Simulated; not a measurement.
Li3Sb in space group Fm-3m (No. 225; Li on 4b, Li on 8c, Sb on 4a), DFT-PBE with PAW potentials, all energies at zero smearing, with the estimated change up to a 700 eV cutoff added, with one set of potentials and settings (totals compare only within such a set). Cell of 4 atoms (3 Li, 1 Sb): -7101.123 eV.

```tsv
element	reference phase	E (eV/atom)
Li	Fm-3m, 1 atoms in the cell	-204.6902
Sb	R-3m, 2 atoms in the cell	-6484.4916
```

Formation energy per atom, worked out: (-7101.123 − 3×(-204.6902) − 1×(-6484.4916))/4 = -0.640 eV/atom (-62 kJ per mol of atoms), at 0 K, without zero-point energy or fitted corrections.

The first step of the workflow began from a Materials Project structure, measured or hypothetical; the Crystallography Open Database files this formula in space group No. 225, but the cells were not matched. Its standing as an ambient phase is unchecked. Symmetry was held in the PBE relaxation; whether a distortion lowers the energy is not shown. The references are the lowest solids computed at this level, not always the standard phases. Spin–orbit coupling is left out wherever it is not named.

Potentials: the later of the program's two PAW sets.
